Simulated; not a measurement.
SiO₂:
```cif
data_O16Si8
_chemical_formula_sum 'Si8 O16'
_space_group_name_H-M_alt 'Fd-3m :1'
_space_group_IT_number 227
_space_group_name_Hall 'F 4d 2 3 -1d'
_cell_length_a 7.46071
_cell_length_b 7.46071
_cell_length_c 7.46071
_cell_angle_alpha 90.000
_cell_angle_beta 90.000
_cell_angle_gamma 90.000
loop_
_atom_site_label
_atom_site_type_symbol
_atom_site_symmetry_multiplicity
_atom_site_Wyckoff_symbol
_atom_site_fract_x
_atom_site_fract_y
_atom_site_fract_z
_atom_site_occupancy
Si1 Si 8 a 0.00000 0.00000 0.00000 1
O1 O 16 c 0.12500 0.12500 0.12500 1
```
(The calculation used a cell of 6 atoms; values per cell refer to that cell.)

Relaxed with PBE.

Q: Which orbitals make up the states near the band edges in PBE (plane waves, PAW)?

A: Top 1 eV of the valence band: O 2p 97 %. Bottom 1 eV of the conduction band: Si 3s 36 %, Si 3p 18 %, O 2s 17 %, outside the projected shells 27 %. Projections are on Löwdin-orthogonalised atomic valence shells; empty p or d shells of many metals are not among them.

Q: Tabulate the density of states.

A: States/eV per cell of 6 atoms, in 0.25 eV bins, energy from the valence-band maximum.

```tsv
E (eV)	total	O 2p	Si 3p	O 2s
-7.85	0.21	0.15	0.02	0.01
-7.60	0.47	0.34	0.04	0.02
-7.35	1.07	0.76	0.11	0.04
-7.10	1.37	0.99	0.15	0.05
-6.85	1.61	1.18	0.19	0.05
-6.60	1.66	1.24	0.22	0.05
-6.35	1.08	0.81	0.16	0.02
-6.10	0.66	0.50	0.12	0.01
-5.85	1.83	1.41	0.40	0.00
-5.60	10.34	8.12	2.09	0.00
-5.35	3.90	3.11	0.74	0.00
-5.10	0.00	0.00	0.00	0.00
-4.85	0.00	0.00	0.00	0.00
-4.60	0.00	0.00	0.00	0.00
-4.35	0.00	0.00	0.00	0.00
-4.10	0.00	0.00	0.00	0.00
-3.85	0.00	0.00	0.00	0.00
-3.60	0.00	0.00	0.00	0.00
-3.35	0.00	0.00	0.00	0.00
-3.10	1.43	1.16	0.19	0.06
-2.85	5.64	4.72	0.62	0.19
-2.60	7.38	6.71	0.39	0.12
-2.35	9.63	8.85	0.45	0.13
-2.10	5.04	4.62	0.26	0.07
-1.85	7.79	7.23	0.33	0.08
-1.60	2.77	2.62	0.07	0.02
-1.35	2.31	2.19	0.06	0.02
-1.10	3.40	3.25	0.08	0.02
-0.85	5.81	5.57	0.13	0.03
-0.60	4.64	4.48	0.09	0.02
-0.35	4.51	4.41	0.05	0.01
-0.10	3.63	3.60	0.01	0.00
0.15	0.00	0.00	0.00	0.00
0.40	0.00	0.00	0.00	0.00
0.65	0.00	0.00	0.00	0.00
0.90	0.00	0.00	0.00	0.00
1.15	0.00	0.00	0.00	0.00
1.40	0.00	0.00	0.00	0.00
1.65	0.00	0.00	0.00	0.00
1.90	0.00	0.00	0.00	0.00
2.15	0.00	0.00	0.00	0.00
2.40	0.00	0.00	0.00	0.00
2.65	0.00	0.00	0.00	0.00
2.90	0.00	0.00	0.00	0.00
3.15	0.00	0.00	0.00	0.00
3.40	0.00	0.00	0.00	0.00
3.65	0.00	0.00	0.00	0.00
3.90	0.00	0.00	0.00	0.00
4.15	0.00	0.00	0.00	0.00
4.40	0.00	0.00	0.00	0.00
4.65	0.00	0.00	0.00	0.00
4.90	0.00	0.00	0.00	0.00
5.15	0.00	0.00	0.00	0.00
5.40	0.03	0.00	0.00	0.01
5.65	0.17	0.00	0.02	0.03
5.90	0.27	0.01	0.04	0.05
6.15	0.36	0.01	0.07	0.06
6.40	0.45	0.02	0.11	0.08
6.65	0.54	0.03	0.15	0.09
6.90	0.64	0.03	0.20	0.11
7.15	0.77	0.04	0.25	0.13
7.40	0.98	0.05	0.33	0.17
7.65	1.02	0.06	0.36	0.18
7.90	1.05	0.07	0.40	0.17
8.15	1.30	0.10	0.57	0.17
8.40	2.21	0.15	1.00	0.26
8.65	7.23	0.39	3.12	0.70
8.90	4.33	0.26	1.66	0.34
9.15	2.53	0.17	0.93	0.28
9.40	1.45	0.11	0.60	0.17
9.65	2.21	0.18	1.02	0.27
9.90	5.23	0.45	2.54	0.66
10.15	2.76	0.24	1.38	0.30
```

This is a known high-temperature phase of the composition, computed here at zero pressure and temperature. The cell was relaxed with PBE under the symmetry of its start. At this level the phase is dynamically unstable (imaginary phonons).

Potentials: the later of the program's two PAW sets.
